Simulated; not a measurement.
An input (plane waves, PAW) for AcSb (CsCl-type structure) that has something wrong with it:

```yaml
crystal:
  lattice:
    - [4.0965768689, 0.0, 0.0]
    - [0.0, 4.0965768689, 0.0]
    - [0.0, 0.0, 4.0965768689]
  atoms:
    - { symbol: Ac, position: [0.0, 0.0, 0.0] }
    - { symbol: Sb, position: [0.5, 0.5, 0.5] }
basis:
  ecutwfc: "120 eV"
  ecutrho_ratio: 5
kpoints:
  mp_grid: { grid: [8, 8, 8] }
hamiltonian:
  xc: pbe
scf:
  occupations: { method: gaussian, width: 0.05 }
  max_iter: 75
output:
  forces: true
  stress: true
```

Launched as:
```sh
dft run input.yaml --threads 2 --pin off --max-ram 3072MiB --backend cpu --events-out ev --progress --plain --runs-dir out
```

**Question.** What is wrong with it?

**Answer.** A cutoff far too low. Against the sound input: basis.ecutwfc: 600 → "120 eV" (the cap on iterations is only a precaution).

What the program printed:

```
Warning: basis.ecutwfc = 120 eV is below the records' recommended 590 eV, and the density's cutoff is lower with it unless basis.ecutrho_ratio is high enough to keep the records' density cutoff: compare with a run at a higher cutoff
Warning: basis.ecutrho_ratio = 5 (ecutrho = 600 eV) is below the records' recommended 2950 eV
```

SCF trace (energy estimate counted from the last row):
```tsv
iteration	ΔE (eV)	density residual (eV)
1	-215.201	3.62e2
2	-43.951	7.35e1
3	-0.475	8.19e-1
4	-0.070	1.49e-1
5	-0.035	2.41e-2
6	-0.024	4.80e-3
7	-0.022	4.96e-4
8	-0.022	1.25e-5
9	1.0e-06	2.51e-6
10	0.000	1.61e-6
11	0.000	2.36e-7
12	0.000	9.59e-9
```

```
SCF 1 converged in 12 iterations: F = -21600.986633 eV  dr2 = 9.59e-9
SCF converged after 12 iterations
Free energy (F): -21600.986633 eV
E sigma→0 (E₀):  -21600.986427 eV
Entropy (-TS):   -0.000412 eV (-0.206 meV/atom)
Fermi energy:    13.354082 eV
--- Forces (eV/Å), atoms counted from 1 ---
  atom   1  Ac     0.00000000     0.00000000     0.00000000
  atom   2  Sb     0.00000000     0.00000000     0.00000000
--- Stress (GPa, compression-positive) ---
      -15.912186       0.000000       0.000000
        0.000000     -15.912186       0.000000
        0.000000       0.000000     -15.912186
  P = ⅓ Tr σ = -15.9122 GPa (-159.122 kbar)
```

The run converged all the same; its pressure of -16 GPa shows the fault against the sound run's. Its energy lies 460010 meV/atom from the sound one. It ran for 0.59 s on 2 threads of Arm Neoverse V2 (shared host), peak memory 0.26 GiB. The run before the change (PBE, 600 eV, 8×8×8 mesh) gave:

```tsv
run	P (GPa)	gap on the mesh (eV)	cell moment (μB)	largest force component (eV/Å)
sound	0.0	metal	–	0.000
spoiled	-15.9	0.03	–	0.000
```

The structure was built from a prototype; whether the compound forms in it isn't claimed.
